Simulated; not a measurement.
Be$_{2}$C (fluorite or antifluorite type, Fm-3m), a = b = c = 4.321 Å, α = β = γ = 90.00°; the cell used has 3 atoms.

Relaxed with r²SCAN.

**Question.** Tabulate the valence density and the electron localisation function along the shortest Be–C contact (1.87 Å), DFT-r²SCAN with PAW potentials.

**Answer.** 

```csv
distance from Be (Å),density (e/Å³),ELF
0.19,0.09,0.00
0.28,0.14,0.01
0.37,0.20,0.04
0.47,0.27,0.19
0.56,0.33,0.43
0.65,0.40,0.64
0.75,0.46,0.76
0.84,0.54,0.81
0.94,0.64,0.83
1.03,0.76,0.84
1.12,0.92,0.83
1.22,1.11,0.80
1.31,1.32,0.74
1.40,1.52,0.62
1.50,1.67,0.43
1.59,1.75,0.21
1.68,1.75,0.07
```

The density is the valence pseudo-density with augmentation charge, so density and ELF within about 1 Å of a nucleus are not all-electron values.

Symmetry was held in the r²SCAN relaxation; phonons on a q-mesh show no instability.

Potentials: the later of the program's two PAW sets.
